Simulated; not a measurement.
Input:

Input:
```yaml
crystal:
  lattice:
    - [1.921574509, 1.10942156, 5.2824866135]
    - [-1.921574509, 1.10942156, 5.2824866135]
    - [0.0, -2.2188431201, 5.2824866135]
  atoms:
    - { symbol: Ca, position: [0.0, 0.0, 0.0] }
    - { symbol: Si, position: [0.8025901007, 0.8025901007, 0.8025901007] }
    - { symbol: Si, position: [0.1974098993, 0.1974098993, 0.1974098993] }
kpoints:
  mp_grid: { grid: [22, 22, 22] }
hamiltonian:
  xc: pbe
  pseudopotentials: { kind: paw }
scf:
  occupations: { method: fermi_dirac, width: 0.1 }
elastic: { mode: relaxed_ion, stencil: two_point, amplitude: 0.005, f_tol: 0.0005 }
```

Output (shortened):

```
Pseudopotential: Ca, paw, valence charge 10
Pseudopotential: Si, paw, valence charge 4
Functional definition: PBE
Crystal: 3 atoms, lattice volume = 67.568 Å³
Basis set: ecut = 420 eV, 1349 PW (Γ), exchange–correlation on 80×80×80 points (8 copies of the dense FFT grid, shifted against one another)
Bands: 13, of which v1, the nominal top of the filled ones, is band 9 counted from 1 (8 counted from 0)
Symmetry: 12 space group operations
Space group: R-3m (ITA 166), of the structure as read, at distance tolerance 4.1e-5 Å
k-points: 1024 of 10648
the search or the solves at the SCF's close seem to have found levels that the self-consistency loop had missed (the run counts 2) …
SCF 1 converged in 11 iterations: F = -3089.643743 eV  dr2 = 6.82e-15
relax step   1: F+E_penalty+E_count = -3089.64374273 eV  Δ(F+E_penalty+E_count) = +0.000e0 eV  max|allowed force component| = 1.808e-2 eV/Å  Δτ_max = 0.0000 Å  (11 SCF iters, accepted)
Crystal: 3 atoms, lattice volume = 67.568 Å³
SCF 2 converged in 9 iterations: F = -3089.643766 eV  dr2 = 5.47e-14
relax step   2: F+E_penalty+E_count = -3089.64376642 eV  Δ(F+E_penalty+E_count) = -2.369e-5 eV  max|allowed force component| = 4.956e-4 eV/Å  Δτ_max = 0.0013 Å  (9 SCF iters, accepted)
Crystal: 3 atoms, lattice volume = 67.568 Å³
SCF 3 converged in 9 iterations: F = -3089.643766 eV  dr2 = 4.44e-14
Crystal: 3 atoms, lattice volume = 67.231 Å³
Basis set: ecut = 420 eV, 1317 PW (Γ), exchange–correlation on 80×80×80 points (8 copies of the dense FFT grid, shifted against one another)
Symmetry: 4 space group operations
k-points: 2796 of 10648
SCF 4 converged in 10 iterations: F = -3089.642994 eV  dr2 = 4.94e-14
relax step   1: F+E_penalty+E_count = -3089.64299367 eV  Δ(F+E_penalty+E_count) = +0.000e0 eV  max|allowed force component| = 2.893e-2 eV/Å  Δτ_max = 0.0000 Å  (10 SCF iters, accepted)
Crystal: 3 atoms, lattice volume = 67.231 Å³
SCF 5 converged in 8 iterations: F = -3089.643042 eV  dr2 = 2.98e-14
relax step   2: F+E_penalty+E_count = -3089.64304199 eV  Δ(F+E_penalty+E_count) = -4.832e-5 eV  max|allowed force component| = 7.097e-3 eV/Å  Δτ_max = 0.0013 Å  (8 SCF iters, accepted)
Crystal: 3 atoms, lattice volume = 67.231 Å³
SCF 6 converged in 7 iterations: F = -3089.643045 eV  dr2 = 1.13e-14
relax step   3: F+E_penalty+E_count = -3089.64304484 eV  Δ(F+E_penalty+E_count) = -2.847e-6 eV  max|allowed force component| = 1.038e-5 eV/Å  Δτ_max = 0.0004 Å  (7 SCF iters, accepted)
Crystal: 3 atoms, lattice volume = 67.231 Å³
SCF 7 converged in 10 iterations: F = -3089.643045 eV  dr2 = 8.31e-18
Crystal: 3 atoms, lattice volume = 67.906 Å³
Basis set: ecut = 420 eV, 1361 PW (Γ), exchange–correlation on 80×80×80 points (8 copies of the dense FFT grid, shifted against one another)
SCF 8 converged in 10 iterations: F = -3089.643064 eV  dr2 = 5.31e-14
relax step   1: F+E_penalty+E_count = -3089.64306425 eV  Δ(F+E_penalty+E_count) = +0.000e0 eV  max|allowed force component| = 2.775e-2 eV/Å  Δτ_max = 0.0000 Å  (10 SCF iters, accepted)
Crystal: 3 atoms, lattice volume = 67.906 Å³
SCF 9 converged in 8 iterations: F = -3089.643113 eV  dr2 = 3.58e-14
relax step   2: F+E_penalty+E_count = -3089.64311339 eV  Δ(F+E_penalty+E_count) = -4.914e-5 eV  max|allowed force component| = 6.948e-4 eV/Å  Δτ_max = 0.0017 Å  (8 SCF iters, accepted)
Crystal: 3 atoms, lattice volume = 67.906 Å³
SCF 10 converged in 6 iterations: F = -3089.643113 eV  dr2 = 4.34e-14
relax step   3: F+E_penalty+E_count = -3089.64311344 eV  Δ(F+E_penalty+E_count) = -4.784e-8 eV  max|allowed force component| = 3.678e-6 eV/Å  Δτ_max = 0.0001 Å  (6 SCF iters, accepted)
Crystal: 3 atoms, lattice volume = 67.906 Å³
SCF 11 converged in 9 iterations: F = -3089.643113 eV  dr2 = 5.66e-14
Crystal: 3 atoms, lattice volume = 67.231 Å³
Basis set: ecut = 420 eV, 1319 PW (Γ), exchange–correlation on 80×80×80 points (8 copies of the dense FFT grid, shifted against one another)
SCF 12 converged in 10 iterations: F = -3089.643130 eV  dr2 = 2.51e-14
relax step   1: F+E_penalty+E_count = -3089.64313029 eV  Δ(F+E_penalty+E_count) = +0.000e0 eV  max|allowed force component| = 2.713e-2 eV/Å  Δτ_max = 0.0000 Å  (10 SCF iters, accepted)
Crystal: 3 atoms, lattice volume = 67.231 Å³
SCF 13 converged in 8 iterations: F = -3089.643184 eV  dr2 = 4.04e-14
relax step   2: F+E_penalty+E_count = -3089.64318377 eV  Δ(F+E_penalty+E_count) = -5.349e-5 eV  max|allowed force component| = 2.497e-5 eV/Å  Δτ_max = 0.0020 Å  (8 SCF iters, accepted)
Crystal: 3 atoms, lattice volume = 67.231 Å³
SCF 14 converged in 8 iterations: F = -3089.643184 eV  dr2 = 7.20e-14
Crystal: 3 atoms, lattice volume = 67.906 Å³
SCF 15 converged in 10 iterations: F = -3089.642937 eV  dr2 = 3.93e-14
relax step   1: F+E_penalty+E_count = -3089.64293698 eV  Δ(F+E_penalty+E_count) = +0.000e0 eV  max|allowed force component| = 2.829e-2 eV/Å  Δτ_max = 0.0000 Å  (10 SCF iters, accepted)
Crystal: 3 atoms, lattice volume = 67.906 Å³
SCF 16 converged in 8 iterations: F = -3089.642995 eV  dr2 = 2.98e-14
relax step   2: F+E_penalty+E_count = -3089.64299514 eV  Δ(F+E_penalty+E_count) = -5.816e-5 eV  max|allowed force component| = 2.967e-5 eV/Å  Δτ_max = 0.0021 Å  (8 SCF iters, accepted)
Crystal: 3 atoms, lattice volume = 67.906 Å³
SCF 17 converged in 9 iterations: F = -3089.642995 eV  dr2 = 9.08e-14
Crystal: 3 atoms, lattice volume = 67.568 Å³
Basis set: ecut = 420 eV, 1337 PW (Γ), exchange–correlation on 80×80×80 points (8 copies of the dense FFT grid, shifted against one another)
SCF 18 converged in 9 iterations: F = -3089.643501 eV  dr2 = 7.43e-14
relax step   1: F+E_penalty+E_count = -3089.64350135 eV  Δ(F+E_penalty+E_count) = +0.000e0 eV  max|allowed force component| = 2.677e-2 eV/Å  Δτ_max = 0.0000 Å  (9 SCF iters, accepted)
Crystal: 3 atoms, lattice volume = 67.568 Å³
SCF 19 converged in 7 iterations: F = -3089.643539 eV  dr2 = 3.74e-14
relax step   2: F+E_penalty+E_count = -3089.64353919 eV  Δ(F+E_penalty+E_count) = -3.784e-5 eV  max|allowed force component| = 7.068e-3 eV/Å  Δτ_max = 0.0011 Å  (7 SCF iters, accepted)
Crystal: 3 atoms, lattice volume = 67.568 Å³
SCF 20 converged in 7 iterations: F = -3089.643542 eV  dr2 = 1.08e-14
relax step   3: F+E_penalty+E_count = -3089.64354203 eV  Δ(F+E_penalty+E_count) = -2.843e-6 eV  max|allowed force component| = 2.018e-5 eV/Å  Δτ_max = 0.0004 Å  (7 SCF iters, accepted)
Crystal: 3 atoms, lattice volume = 67.568 Å³
SCF 21 converged in 10 iterations: F = -3089.643542 eV  dr2 = 8.47e-18
Crystal: 3 atoms, lattice volume = 67.568 Å³
SCF 22 converged in 9 iterations: F = -3089.643501 eV  dr2 = 7.32e-14
relax step   1: F+E_penalty+E_count = -3089.64350066 eV  Δ(F+E_penalty+E_count) = +0.000e0 eV  max|allowed force component| = 2.613e-2 eV/Å  Δτ_max = 0.0000 Å  (9 SCF iters, accepted)
Crystal: 3 atoms, lattice volume = 67.568 Å³
SCF 23 converged in 7 iterations: F = -3089.643540 eV  dr2 = 5.82e-14
relax step   2: F+E_penalty+E_count = -3089.64353987 eV  Δ(F+E_penalty+E_count) = -3.921e-5 eV  max|allowed force component| = 3.145e-4 eV/Å  Δτ_max = 0.0015 Å  (7 SCF iters, accepted)
Crystal: 3 atoms, lattice volume = 67.568 Å³
SCF 24 converged in 9 iterations: F = -3089.643540 eV  dr2 = 4.78e-14
SCF converged after 9 iterations
Stability not checked: this state was not tested for a lower state beside it, because too few of the mixer's solves of this state at the end of the SCF gave a …
Free energy (F): -3089.643766 eV
Harris-Foulkes:  -3089.643766 eV  (|F-HF|=4.55e-13)
Internal energy: -3089.621130 eV  (E = F + TS)
E sigma→0 (E₀):  -3089.632448 eV
Entropy (-TS):   -0.022636 eV (-7.545 meV/atom)
Fermi energy:    7.307733 eV
--- Per-component energies (eV) ---
  E_band       = -128.270843
  E_kinetic    = 358.568120
  E_local      = -840.916068  (includes V_loc(G=0)·N_el)
  E_nonlocal   = 115.223032
  E_hartree    = 286.578352
  E_xc         = -247.879646
  E_vxc        = -265.053814  (∫ρ·V_xc dr)
  E_paw        = -1883.665743  (= ΣΔE_a)
  E_vpaw       = -69.248822  (= ΣTr[D̂ρ^β])
  E_aug_tail   = 0.000006  (compensation charges beyond the density's cutoff)
  E_ewald      = -877.529182
  E_smearing   = -0.022636  (= −TS)
  E_closure    = 0.000000  (closes the sum)
  Σ components = -3089.643766   (vs F -3089.643766, Δ=0.00e0)
--- Forces (eV/Å), atoms counted from 1 ---
  atom   1  Ca     0.00000000     0.00000000     0.00000000
  atom   2  Si     0.00000000     0.00000000     0.00049564
  atom   3  Si     0.00000000     0.00000000    -0.00049564
  max |Σ_I F_I| component: 1.62e-17 eV/Å
--- Stress (GPa, compression-positive) ---
        0.012426       0.000000       0.000000
        0.000000       0.012426       0.000000
        0.000000       0.000000      -0.049207
  P = ⅓ Tr σ = -0.0081 GPa (-0.081 kbar)
--- Band table (eV; the first three rows and the last of 1024) ---
  k-point 0: bands = ["-33.7396", "-14.7815", "-14.7284", "-14.7284", "-3.8683", "3.0220", "4.9260", "6.3326", "6.3326", "9.2280", "10.2469", "10.2469", "10.2554"]
  k-point 1: bands = ["-33.7393", "-14.7810", "-14.7313", "-14.7291", "-3.8424", "3.0182", "4.9618", "6.1379", "6.2866", "9.3884", "10.0941", "10.1174", "10.2948"]
  k-point 2: bands = ["-33.7386", "-14.7795", "-14.7400", "-14.7310", "-3.7652", "3.0040", "5.0644", "5.6755", "6.1601", "9.5839", "9.9523", "10.0368", "10.3908"]
  k-point 1023: bands = ["-33.7395", "-14.7936", "-14.7286", "-14.7286", "-3.5769", "1.4461", "6.6584", "6.6584", "7.7627", "8.7104", "9.0239", "9.0239", "9.9312"]
--- Elastic constants: 3 strain directions × 2 members + reference (group order 12) ---
  dense FFT box of the reference and of every strained cell: 40×40×40
  strains applied: 11, 33, 23; error gains …
  reference relaxed by the batch: 2 steps …
  largest displacement 1.3e-3 Å; the constants are those of the deck's cell at these positions:
  atoms:
    - { symbol: Ca, position: [0.0, 0.0, 0.0] }
    - { symbol: Si, position: [0.8026706257047446, 0.8026706257047446, 0.8026706257047447] }
    - { symbol: Si, position: [0.1973293742952552, 0.1973293742952552, 0.1973293742952552] }
  C = ∂σ_k/∂η_j (tension-positive GPa; Voigt order 11 22 33 23 13 12):
       130.318     36.612     23.755      4.683      0.000      0.000
        36.612    130.318     23.755     -4.683      0.000      0.000
        23.693     23.693    128.411      0.000      0.000      0.000
         4.684     -4.684      0.000     42.759      0.000      0.000
         0.000      0.000      0.000      0.000     42.759      4.684
         0.000      0.000      0.000      0.000      4.683     46.853
  reference stress σ⁰ (GPa):     -0.012     -0.012      0.049      0.000      0.000      0.000
  moduli (Voigt/Reuss/Hill, GPa): K = 61.91/61.76/61.83   G = 46.81/45.98/46.39   E = 111.34   ν = 0.200
  mechanically stable: yes (min eigenvalue of sym C = 39.69 GPa)
  strain η (Voigt 11):  stress-route row diagonal C_11 = 130.32 GPa, energy-path curvature d²(F+E_count+ΔE)/dδ²/Ω₀ = 130.32 GPa
         δ    σ_11 (GPa)             F (eV)   n_scf  n_hpsi   n_pw
    -5.000e-3      -0.6749       -3089.6430448      10  816578   1335   relax 3 steps, max|allowed force component| 1.04e-5 eV/Å
     5.000e-3       0.6283       -3089.6431134       9  755948   1361   relax 3 steps, max|allowed force component| 3.68e-6 eV/Å
  strain η (Voigt 33):  stress-route row diagonal C_33 = 128.41 GPa, energy-path curvature d²(F+E_count+ΔE)/dδ²/Ω₀ = 128.40 GPa
         δ    σ_33 (GPa)             F (eV)   n_scf  n_hpsi   n_pw
    -5.000e-3      -0.6042       -3089.6431838       8  243498   1336   relax 2 steps, max|allowed force component| 2.50e-5 eV/Å
     5.000e-3       0.6799       -3089.6429951       9  256164   1351   relax 2 steps, max|allowed force component| 2.97e-5 eV/Å
  strain η (Voigt 23):  stress-route row diagonal C_44 = 42.76 GPa, energy-path curvature d²(F+E_count+ΔE)/dδ²/Ω₀ = 42.75 GPa
         δ    σ_23 (GPa)             F (eV)   n_scf  n_hpsi   n_pw
    -5.000e-3      -0.2122       -3089.6435420      10  811837   1345   relax 3 steps, max|allowed force component| 2.02e-5 eV/Å
     5.000e-3       0.2154       -3089.6435399       9  755850   1345   relax 2 steps, max|allowed force component| 3.14e-4 eV/Å
```

Cost: around 50 core-minutes (rough) on shared cores.

The first step of the workflow began from a Materials Project structure, measured or hypothetical; the Crystallography Open Database copy checked does not list it. COD files the formula under space group No. 164, so this cell is another polymorph or a model. Whether it is the stable phase at ambient conditions was not checked. The cell was relaxed with PBE under the symmetry of its start; of distortions, only those at the zone centre were tested. As this level gives no gap, shear constants depend on the k-mesh and smearing (Fermi–Dirac, 0.1 eV here).

Potentials: the later of the program's two PAW sets.

The program is a plane-wave DFT code.
